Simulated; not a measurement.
# Mn₄Cu: from a guess to a relaxed structure

These are results of DFT PBE, scalar-relativistic, plane waves, PAW, not measurements. Cutoff 420 eV, Gaussian smearing, Γ-centred meshes. Cell and atoms relax first on a coarse mesh and then on a finer one. In between, the cell is made exact in the group found at 0.06 Å. In metals the finer mesh still leaves noise of several meV/atom or more. The steps can't lower the symmetry of their start, moments included. Collinear spin, starting moments -4 4 -4 -4 0 μB in the order of the atoms.

Recipe of this trial structure of Mn₄Cu: random cell by space group and Wyckoff sites (P6/mmm, No. 191). Its size is a rough estimate.

```
Mn Cu
1.0
     4.12919    0.00000    0.00000
    -2.06460    3.57599    0.00000
     0.00000    0.00000    4.84094
Mn Cu
4 1
Direct
  0.50000 0.00000 0.00000
  0.00000 0.50000 0.00000
  0.50000 0.50000 0.00000
  0.00000 0.00000 0.50000
  0.00000 0.00000 0.00000
```

Formation energies are uncorrected and refer to the elements' standard structures at the same level.

Problem. Describe the relaxed structure.

Solution. The symmetry goes from P6/mmm (No. 191) to Cmmm (No. 65). The volume per atom grows by 42.4 %, from 14.3 to 20.4 Å³. The shortest distance goes from 2.06 Å (Mn–Cu and Mn–Mn) to 2.35 Å (Mn–Cu). The energy falls by about 1.2 eV/atom (the start's value is from the coarse mesh). The end is written in a standard setting, so origin, axes and order of atoms can differ from the start's. Conventional cell: a = 5.080 Å, b = 8.524 Å, c = 4.701 Å. Mn on a site of symmetry 2/m has 2 Cu at 2.48 Å and 4 Mn at 2.48–2.54 Å; around Mn on a site of symmetry mmm lie 2 Cu at 2.35 Å; Mn on a second site of symmetry mmm is surrounded by 4 Mn at 2.48 Å and 2 Cu at 2.54 Å; around Cu lie 8 Mn at 2.35–2.54 Å.

```yaml
crystal:
  lattice:
    - [2.53998, -4.26202, 0.00000]
    - [2.53998, 4.26202, 0.00000]
    - [0.00000, 0.00000, 4.70134]
  atoms:
    - { symbol: Mn, position: [0.00000, 0.50000, 0.00000] }
    - { symbol: Mn, position: [0.50000, 0.00000, 0.00000] }
    - { symbol: Mn, position: [0.00000, 0.00000, 0.50000] }
    - { symbol: Mn, position: [0.50000, 0.50000, 0.00000] }
    - { symbol: Cu, position: [0.00000, 0.00000, 0.00000] }
```

Problem. How does it come out in energy, and is it a metal?

Solution.

* Formation energy: +1.06 eV/atom
* Gap on the 8×8×8 mesh of the 5-atom cell: 0 eV (a metal)
* Net moment per atom: 1.58 μB
* Moment by site: Mn -3.2 (×2), -4.0, 3.4; Cu -0.1 μB

It can't be a ground state, since the elements alone are lower.

The last run used collinear spin and Gaussian smearing of 0.10 eV. Another magnetic order may lie lower. Symmetry constrained the relaxation, so the result can be a saddle point. In all, the 3 runs took 15 min on 1 thread of Arm Neoverse V2, on a shared host. Another cell of Mn4Cu relaxed alike, in P-6m2, lies 101 meV/atom lower, so this cell isn't the stable form at this level. Site moments count only spheres around the atoms; the net moment includes the space between them.
